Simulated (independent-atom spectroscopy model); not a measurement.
Calculated: angle-resolved photoelectron peak ratio of a uniform film on a substrate, with effective attenuation lengths from TPP-2M inelastic mean free paths (nominal band gaps) corrected for elastic scattering by the single-scattering albedo, Dirac-Hartree-Slater cross sections, magic-angle geometry in the dipole approximation. Angles are from the surface normal. Film NiO (6.15 g/cm³) on SrTiO₃ (5.12 g/cm³), photon energy 9251.7 eV, peaks Ni 1s (film) and Ti 1s (substrate).

Attenuation lengths: 1.44 nm for the film peak in the film, 5.58 nm for the substrate peak in the film and 5.83 nm in the substrate.

Question: The model is R = R∞·[1 − exp(−d/(L_f cos θ))]/exp(−d/(L_s cos θ)), with L_f and L_s the lengths of the film and substrate peaks in the film, and R∞ = 1.633 the ratio of the two bulk signals. How thick is the film?

| emission angle (°) | film/substrate ratio |
| --- | --- |
| 0 | 1.06 |
| 10 | 1.08 |
| 20 | 1.12 |
| 30 | 1.20 |
| 40 | 1.33 |
| 45 | 1.42 |
| 50 | 1.54 |
| 55 | 1.69 |

Answer: d = 1.1 nm. At normal emission 1 − exp(−d/L_f) = 0.534 and exp(−d/L_s) = 0.821, which gives R ≈ 1.06.
